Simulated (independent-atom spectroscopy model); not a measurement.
Model calculation of the angle-resolved photoelectron peak ratio of a uniform film on a substrate, with effective attenuation lengths from TPP-2M inelastic mean free paths (nominal band gaps) corrected for elastic scattering by the single-scattering albedo, Dirac-Hartree-Slater cross sections, magic-angle geometry in the dipole approximation. Angles are from the surface normal. Film ZnSe (4.86 g/cm³) on SrTiO₃ (5.12 g/cm³), photon energy 1486.7 eV, peaks Zn 2p3/2 (film) and O 1s (substrate).

Attenuation lengths: 0.908 nm for the film peak in the film, 1.60 nm for the substrate peak in the film and 1.58 nm in the substrate.

Problem. The model is R = R∞·[1 − exp(−d/(L_f cos θ))]/exp(−d/(L_s cos θ)), with L_f and L_s the lengths of the film and substrate peaks in the film, and R∞ = 1.498 the ratio of the two bulk signals. How thick is the film?

| emission angle (°) | film/substrate ratio |
| --- | --- |
| 0 | 1.15 |
| 10 | 1.17 |
| 20 | 1.23 |
| 30 | 1.35 |
| 40 | 1.54 |
| 45 | 1.69 |
| 50 | 1.89 |
| 55 | 2.17 |

Solution. d = 0.65 nm. At normal emission 1 − exp(−d/L_f) = 0.511 and exp(−d/L_s) = 0.667, which gives R ≈ 1.15.
